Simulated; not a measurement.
HfSiO$_{4}$ in space group I4_1/amd (No. 141; Hf on 4a, Si on 4b, O on 16h) at seven volumes, LDA in a plane-wave PAW code, shape and atoms relaxed at each. One row is withheld.

| V (Å³/atom) | P (GPa) | gap on the k-mesh (eV) |
|---|---|---|
| 9.554 | 28.57 | 5.87 |
| 9.869 | 17.43 | 5.72 |
| 10.183 | 7.97 | 5.57 |
| 10.498 | -0.01 | 5.42 |
| 10.813 | -6.70 | 5.28 |
| 11.128 | ? | ? |
| 11.443 | -16.77 | 4.99 |

Q: Fit the shown pressures and predict the withheld one.

A: Third-order Birch–Murnaghan: P = (3/2)B₀(x^(7/2) − x^(5/2))[1 + (3/4)(B′ − 4)(x − 1)] with x = (V₀/V)^(2/3). Least squares on the six rows gives V₀ = 10.499 Å³/atom, B₀ = 240.9 GPa, B′ = 4.89. At V = 11.128, x = 0.9620 and P = -12.16 GPa. The run itself gave -12.25 GPa.

Q: Do the same for the gap.

A: A parabola in y = ln(V/V₀) gives E_g = 5.42 + (-4.9)y + (-1)y² eV; at y = 0.0582 that is 5.13 eV. The run gave 5.13 eV.

Symmetry was held in the LDA relaxation. The run is not spin-polarised. Scalar-relativistic: spin–orbit coupling is off unless named, which matters more the heavier the elements.

Potentials: the later of the program's two PAW sets.
